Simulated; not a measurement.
Ca (hcp (Mg type), P6_3/mmc) at seven volumes, plane-wave PAW PBEsol, shape and atoms relaxed at each. One row is withheld.

| V (Å³/atom) | P (GPa) |
|---|---|
| 37.091 | 1.99 |
| 38.314 | ? |
| 39.536 | 0.58 |
| 40.759 | 0.00 |
| 41.982 | -0.51 |
| 43.205 | -0.96 |
| 44.428 | -1.35 |

Task: Fit the shown pressures and predict the withheld one.

Result: Third-order Birch–Murnaghan: P = (3/2)B₀(x^(7/2) − x^(5/2))[1 + (3/4)(B′ − 4)(x − 1)] with x = (V₀/V)^(2/3). Least squares on the six rows gives V₀ = 40.758 Å³/atom, B₀ = 18.10 GPa, B′ = 3.30. At V = 38.314, x = 1.0421 and P = 1.24 GPa. The run itself gave 1.24 GPa.

The workflow started from an entry of the Crystallography Open Database (COD, 723 K), which files this formula under 3 space groups. It is not the phase usual at ambient conditions (space group No. 225). The PBEsol relaxation kept the symmetry of its start; its stability against distortions is not shown here.

Potentials: the earlier of the program's two PAW sets. The files were generated under PBE; for other functionals the program regenerates the frozen cores, and for LDA and PBEsol the local potential too.
